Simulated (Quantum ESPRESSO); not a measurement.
Field gradients of KLaF4 from the PAW reconstruction of the field gradient on a scalar-relativistic PBE ground state (a modified build of Quantum ESPRESSO, JTH datasets), 30 Ha, k-mesh 6×6×4 through Γ:

```xyz
6
Lattice="4.0327 0.0000 0.0000 0.0000 4.0327 0.0000 0.0000 0.0000 6.2766" Properties=species:S:1:pos:R:3 pbc="T T T"
K      0.0000     0.0000     0.0000
La     2.0164     2.0164     3.1383
F      2.0164     0.0000     4.4970
F      2.0164     0.0000     1.7796
F      0.0000     2.0164     4.4970
F      0.0000     2.0164     1.7796
```
The cell was made here from a computed Materials Project entry: strained by +2 % along the unique axis and by -1 % across it, atoms relaxed (PBE without dispersion, pw.x of Quantum ESPRESSO, symmetry kept). The parent is KLaF4 in P4/mmm; whether this form has been observed was not checked. Stability against distortions was not tested. The run has no spin polarisation.

Vzz is the sum of three terms, each taken along its main axis: the smooth valence density, the ions (nucleus and frozen core) with the augmentation charges of all other spheres, and the all-electron minus smooth density in the atom's own sphere. The split hangs on the datasets.  Cores are frozen. Against all-electron runs on small test molecules, this scheme's |Vzz| missed by +10 % on K, −6 to +4 % (−29 % in KF) on F. La had no test against all-electron runs. Spin–orbit coupling is left out, a limit on La.

| site | smooth valence density | ions and other spheres | own sphere | Vzz (a.u.) |
|---|---|---|---|---|
| K (atom 1) | -0.164 | 0.148 | (withheld) | (withheld) |
| La (atom 2) | 0.104 | -0.104 | (withheld) | (withheld) |
| F (atoms 3, 4, 5, 6) | 0.093 | -0.136 | (withheld) | (withheld) |

Problem. What belongs in the gaps?

Solution. 
- K (atom 1), own sphere: -0.207
- K (atom 1), Vzz (a.u.): -0.223
- La (atom 2), own sphere: 0.411
- La (atom 2), Vzz (a.u.): 0.411
- F (atoms 3, 4, 5, 6), own sphere: -0.188
- F (atoms 3, 4, 5, 6), Vzz (a.u.): -0.232
